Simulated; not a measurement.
## Formation energy of RaOs2 in the AlB2-type structure

Computed with an electronic-structure code (plane waves, PAW, 600 eV cutoff): PBEsol, scalar-relativistic, no spin polarisation, Γ-centred 8×8×6 mesh, 0.05 eV Gaussian smearing; PAW files: the program's generated set soft_2.

The cell came from substitution into a structure type; no database entry of this phase was matched, which doesn't show that none exists.

Symmetry: P6/mmm, No. 191, hexagonal system. The conventional cell has a = 4.144 Å, b = 4.144 Å, c = 5.415 Å, α = 90.00°, β = 90.00°, γ = 120.00°. Around Ra (site symmetry 6/mmm) lie 12 Os at 3.61 Å and 6 Ra at 4.14 Å. Os (site symmetry -6m2) is surrounded by 3 Os at 2.39 Å. (Shells end 15 % past the nearest neighbour.)

The elements were computed in their standard states with the same datasets, cutoff and functional (metals past bismuth relaxed, though not below 94.5 % of their measured volumes, the rest of the way estimated from pressure and bulk modulus). Absolute energies hang on the potentials; compare differences alone.

Energy of the relaxed cell (3 atoms, smearing extrapolated to zero): -37685.511 eV. Elements, in eV/atom: Ra -15185.392, Os -11251.060.

Question: What is the formation energy?

Answer: [-37685.511 − (1 × -15185.392 + 2 × -11251.060)] / 3 = 0.67 eV/atom, or 64 kJ per mole of atoms.

The value is for 0 K, without zero-point energy. A positive value means that this structure is unstable even against the elements at this level.

Spin–orbit coupling, which matters for such heavy elements, is left out.

Wall-clock times with 3 atoms in the input, where recorded: PBEsol single point, 13 s; PBEsol fixed-volume relaxation (4 runs), 14 s each. They ran on 4 threads (processor not recorded). This isn't a like-for-like benchmark. The program was a development build.
